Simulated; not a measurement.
YGa2:
Space group P6/mmm (No. 191); a = b = 4.2153 Å, c = 4.1209 Å, α = β = 90.00°, γ = 120.00°

```
atom  site  symmetry       x       y       z
----  ----  --------  ------  ------  ------
Y       1a     6/mmm  0.0000  0.0000  0.0000
Ga      2d      -6m2  0.3333  0.6667  0.5000
```

Relaxed with PBE.

Question: Which orbitals make up the states near the Fermi level in DFT-PBE with PAW potentials?

Answer: Within 0.5 eV of the Fermi level: Y 4d 61 %, Ga 4p 35 %. Projections are on Löwdin-orthogonalised atomic valence shells; empty p or d shells of many metals are not among them.

Question: Tabulate the density of states.

Answer: States/eV per cell of 3 atoms, in 0.25 eV bins, energy from the Fermi level.

```csv
E (eV),total,Y 4d,Ga 4p,Ga 4s
-7.85,0.85,0.08,0.22,0.48
-7.60,0.94,0.11,0.26,0.52
-7.35,1.31,0.18,0.35,0.73
-7.10,0.69,0.10,0.19,0.37
-6.85,0.36,0.05,0.11,0.19
-6.60,0.11,0.02,0.03,0.05
-6.35,0.17,0.02,0.08,0.07
-6.10,0.69,0.09,0.28,0.28
-5.85,0.75,0.10,0.31,0.31
-5.60,0.77,0.10,0.33,0.31
-5.35,0.75,0.09,0.33,0.31
-5.10,0.60,0.08,0.26,0.24
-4.85,0.51,0.07,0.22,0.20
-4.60,0.45,0.07,0.20,0.17
-4.35,0.42,0.07,0.19,0.15
-4.10,0.47,0.07,0.23,0.14
-3.85,0.57,0.08,0.32,0.12
-3.60,0.71,0.10,0.43,0.12
-3.35,0.70,0.10,0.44,0.10
-3.10,0.80,0.11,0.52,0.10
-2.85,1.07,0.15,0.74,0.10
-2.60,1.51,0.23,1.07,0.10
-2.35,1.35,0.25,0.92,0.10
-2.10,1.43,0.30,0.98,0.08
-1.85,1.67,0.35,1.17,0.07
-1.60,1.76,0.38,1.25,0.05
-1.35,1.85,0.44,1.31,0.04
-1.10,1.91,0.60,1.22,0.02
-0.85,1.99,0.78,1.14,0.02
-0.60,2.14,1.02,1.05,0.02
-0.35,1.78,0.96,0.76,0.03
-0.10,1.27,0.79,0.43,0.03
0.15,1.16,0.77,0.34,0.02
0.40,1.04,0.72,0.28,0.02
0.65,0.89,0.63,0.22,0.02
0.90,0.63,0.45,0.15,0.02
1.15,0.28,0.18,0.07,0.02
1.40,0.86,0.48,0.20,0.13
1.65,1.95,1.04,0.45,0.34
1.90,2.28,1.20,0.54,0.39
2.15,2.00,1.12,0.43,0.32
2.40,1.87,1.16,0.34,0.24
2.65,2.33,1.54,0.38,0.24
2.90,2.42,1.52,0.37,0.27
3.15,2.84,1.78,0.42,0.29
3.40,3.62,2.48,0.49,0.28
3.65,4.14,2.99,0.59,0.23
3.90,4.19,2.84,0.59,0.27
4.15,2.84,1.67,0.46,0.28
4.40,2.02,0.95,0.43,0.27
4.65,1.88,0.80,0.52,0.29
```

The first step of the workflow began from a Materials Project structure, measured or hypothetical; the Crystallography Open Database files this formula in space group No. 191, but the cells were not matched. Whether it is the stable phase at ambient conditions was not checked. The PBE relaxation kept the symmetry of its start; whether a distortion lowers the energy is not shown. No spin polarisation was allowed. Axis ratios of metals converge slowly with the k-mesh, so a and c are less sure than the volume. Scalar-relativistic: spin–orbit coupling is off unless named, which matters more the heavier the elements.

Potentials: the later of the program's two PAW sets.
